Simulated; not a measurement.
Does relaxation matter for the field gradients of CdSe?

Start: a COD entry (the entry's cell lengths or inner coordinates differ somewhat from later room-temperature determinations).

```yaml
crystal:
  lattice:
    - [4.30000, 0.00000, 0.00000]
    - [-2.15000, 3.72391, 0.00000]
    - [0.00000, 0.00000, 7.02000]
  atoms:
    - { symbol: Cd, position: [0.33333, 0.66667, 0.00000] }
    - { symbol: Cd, position: [0.66667, 0.33333, 0.50000] }
    - { symbol: Se, position: [0.33333, 0.66667, 0.38500] }
    - { symbol: Se, position: [0.66667, 0.33333, 0.88500] }
```

Atom numbers follow the list; atoms alike are taken as one site, whose name carries the number of the first.

The numbers come from a DFT calculation (PBE, plane waves and PAW, scalar-relativistic, 420 eV cutoff, Γ-centred 9×9×5 k-points, Fermi–Dirac smearing 0.01 eV).

The largest force at the start is 0.28 eV/Å. Relaxing the ions at fixed cell moves them by 0.034 Å at most (atom 1, Cd) and 0.034 Å rms.

```json
{"site": "Cd", "atom": "1", "moved (Å)": "0.034", "first shell before": "4 Se at 2.61–2.70 Å", "first shell after": "4 Se at 2.63 Å", "V_zz before (10²¹ V/m²)": "3.00", "η before": "0.00"}
{"site": "Se", "atom": "3", "moved (Å)": "0.034", "first shell before": "4 Cd at 2.61–2.70 Å", "first shell after": "4 Cd at 2.63 Å", "V_zz before (10²¹ V/m²)": "-1.62", "η before": "0.00"}
```

Q: What are V_zz and η after the relaxation?

A: 

| site | atom | V_zz after | η after | change of V_zz |
| --- | --- | --- | --- | --- |
| Cd | 1 | 0.079 | 0.00 | -2.92 |
| Se | 3 | 0.29 | 0.00 | +1.91 |

The largest change of V_zz is on Cd, from 3.00 to 0.079. In per cent, |V_zz| changes by -97 on Cd (all sites that start above 0.5, bar those whose gradient vanishes or changes sign or whose main axis turns by over 40°). V_zz changes sign on Se (same axis).

Without spin–orbit coupling (the program notes it for Cd) the gradients can shift by some per cent, and by up to a factor of two, as the program warns.
After: With a gap of 0.7 eV on this mesh, small gradients can still move by 0.1 × 10²¹ V/m² or more as the k-mesh gets denser.

Run times: of two timed runs behind this (inputs of 4 atoms), the shorter took 41 s of wall time and the longer 80 s, on one thread of Arm Neoverse N1. Launch command: `dft run input.yaml --threads 1 --pin off --max-ram 3072MiB --backend cpu --events-out ev --progress --plain --runs-dir out`. The hosts were shared with other jobs. The program was a development build.
